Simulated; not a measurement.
Given:

SiO2 (space group Fd-3m)

```
CELL_PARAMETERS angstrom
      0.00000     3.70063     3.70063
      3.70063     0.00000     3.70063
      3.70063     3.70063     0.00000
ATOMIC_POSITIONS crystal
  Si 0.75000 0.75000 0.75000
  Si 0.50000 0.50000 0.50000
  O  0.62500 0.62500 0.12500
  O  0.62500 0.12500 0.62500
  O  0.62500 0.62500 0.62500
  O  0.12500 0.62500 0.62500
```

E(V) scan at fixed shape, V₀ the volume above. Symmetry pins the atoms to their sites.

These are r2SCAN (plane waves to 500 eV, PAW, scalar-relativistic) values and carry that method's errors. k mesh 8×8×8 (Γ-centred), Fermi-Dirac smearing 0.05 eV. The energy includes the smearing's −TS. Compression counts positive. SiO2 was relaxed with its symmetry unable to fall. This is a high-temperature form of SiO2. ΔE is measured from the relaxed starting cell.

The scan covers V/V₀ from 0.840 to 1.160 in 13 points.

Question: What is the fitted pressure derivative B₀′?

Answer: 3.9.

Question: What bulk modulus B₀ follows from a third-order Birch-Murnaghan fit?

Answer: 157 GPa.

(Under strain, the slope of the energy per volume gives the stress and its curvature an elastic modulus.)
